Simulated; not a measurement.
Mg2SnO4 (hypothetical normal spinel, Fd-3m, with Sn on the tetrahedral and Mg on the octahedral sites) at seven volumes, DFT-PBEsol with PAW potentials, the cubic cell held fixed and the atoms relaxed at each. One row is withheld.

```csv
V (Å³/atom),P (GPa),gap on the k-mesh (eV)
10.277,17.31,2.44
10.616,10.59,2.29
10.955,4.88,2.15
11.294,0.01,2.01
11.633,-4.14,1.88
11.971,?,?
12.310,-10.67,1.63
```

Question: Fit the shown pressures and predict the withheld one.

Answer: Third-order Birch–Murnaghan: P = (3/2)B₀(x^(7/2) − x^(5/2))[1 + (3/4)(B′ − 4)(x − 1)] with x = (V₀/V)^(2/3). Least squares on the six rows gives V₀ = 11.295 Å³/atom, B₀ = 149.3 GPa, B′ = 4.33. At V = 11.971, x = 0.9620 and P = -7.65 GPa. The run itself gave -7.67 GPa.

Question: Do the same for the gap.

Answer: A parabola in y = ln(V/V₀) gives E_g = 2.01 + (-4.5)y + (1)y² eV; at y = 0.0581 that is 1.75 eV. The run gave 1.76 eV.

A made-up cell: these elements were put on the sites of a structure type, whereas real Mg2SnO4 is an inverse spinel, with Mg on the tetrahedral sites and Mg and Sn sharing the octahedral ones; the Crystallography Open Database copy checked does not list it. Whether it is the stable phase at ambient conditions was not checked. Symmetry was held in the PBEsol relaxation; whether a distortion lowers the energy is not shown. Scalar-relativistic: spin–orbit coupling is off unless named, which matters more the heavier the elements.

Potentials: the earlier of the program's two PAW sets. The files were generated under PBE; for other functionals the program regenerates the frozen cores, and for LDA and PBEsol the local potential too.
